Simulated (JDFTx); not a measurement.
PbSe(100) slab cut from bulk PbSe (space group Fm-3m, indices of the conventional cell, lattice of the Materials Project entry mp-2201, not re-optimised): 8 atoms in 4 planes, a 1x1 cell of 19.11 Å² (|a| = 4.371, |b| = 4.371 Å), 9.3 Å between the outermost planes, Pb/Se outermost, slab composition Pb4Se4, cell height 25.3 Å, 4×4×1 k mesh, Fermi smearing 0.003 Ha, no spin polarisation. Whether this polymorph is the ambient one wasn't checked.

Level of theory: PBE, GBRV ultrasoft potentials, plane waves to 20/100 Ha; code: a modified build of JDFTx. Vacuum. The outer atoms relax from bulk positions, keeping the cell's symmetry; the lattice is not PBE's own optimum in this code, and that strain can shift the moves by a few hundredths of an ångström. Input:

```
lattice \
  8.2601565977 0.0000000000 0.0000000000 \
  0.0000000000 8.2601565977 0.0000000000 \
  0.0000000000 0.0000000000 47.8100709530
coords-type Lattice
ion Pb 0.5000000000 0.5000000000 -0.1832504940 1
ion Pb 0.0000000000 0.0000000000 -0.0610834980 0
ion Pb 0.5000000000 0.5000000000 0.0610834980 0
ion Pb 0.0000000000 0.0000000000 0.1832504940 1
ion Se 0.0000000000 0.0000000000 -0.1832504940 1
ion Se 0.5000000000 0.5000000000 -0.0610834980 0
ion Se 0.0000000000 0.0000000000 0.0610834980 0
ion Se 0.5000000000 0.5000000000 0.1832504940 1
ion-species pseudo/pb_pbe_v1.upf
ion-species pseudo/se_pbe_v1.upf
elec-cutoff 20 100
elec-ex-corr gga-PBE
coulomb-interaction Slab 001
coulomb-truncation-embed 0 0 0
kpoint-folding 4 4 1
elec-smearing Fermi 0.003
lcao-params 10
elec-n-bands 48
converge-empty-states yes
electronic-scf nIterations 100 energyDiffThreshold 1e-07
ionic-minimize nIterations 10 energyDiffThreshold 1e-5 knormThreshold 4e-4
dump-name vac.$VAR
dump End State Ecomponents EigStats BandEigs Forces ElecDensity IonicPositions Fillings Kpoints Dtot
```

### Question
How far do the free atoms of the upper face move along the normal, and how much energy is released?

### Answer
Se (atom 8) -0.13 Å, Pb (atom 4) -0.17 Å (positive: outward). The free energy falls by 0.111 eV per cell, 47 mJ/m².
